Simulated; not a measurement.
Ti$_{2}$NTe$_{2}$:
```yaml
crystal:
  lattice:
    - [3.31321, 0.00000, 0.00000]
    - [-1.65660, 2.86932, 0.00000]
    - [0.00000, 0.00000, 39.00000]
  atoms:
    - { symbol: Te, position: [0.33333, 0.66667, 0.42049] }
    - { symbol: Ti, position: [0.66667, 0.33333, 0.47382] }
    - { symbol: N, position: [0.00000, 0.00000, 0.50000] }
    - { symbol: Ti, position: [0.33333, 0.66667, 0.52618] }
    - { symbol: Te, position: [0.66667, 0.33333, 0.57951] }
```
Free-standing layer in the xy plane with vacuum along z and no interaction between images.

Relaxed with PBE. Special points in fractions of this cell's reciprocal vectors: Γ (0.000, 0.000, 0.000); M (0.500, 0.000, 0.000); K (0.333, 0.333, 0.000).

**Question.** List the band energies nearest the Fermi level at these points for plane-wave PAW PBE with spin–orbit coupling.

**Answer.** In eV from the Fermi level; about four levels below and three above (degenerate sets whole), none deeper than 8.9 eV; points with the same levels are listed once.

```
k                    below                          above
-  -----------------------  -----------------------------
Γ  -0.27 -0.27 -0.27 -0.27            0.50 0.50 0.67 0.67
M  -0.42 -0.42 -0.25 -0.25            1.41 1.41 1.53 1.53
K  -2.39 -2.39 -2.38 -2.38  0.20 0.20 0.53 0.53 0.54 0.54
```

Space group P-3m1 (M2XT2 MXene (fcc sites)-type). The layer was typed in or built on a layer type; whether it exists free-standing was not checked. Symmetry was held in the PBE relaxation; whether a distortion lowers the energy is not shown. The workflow began spin-polarised and lost its moments.

Potentials: the later of the program's two PAW sets.
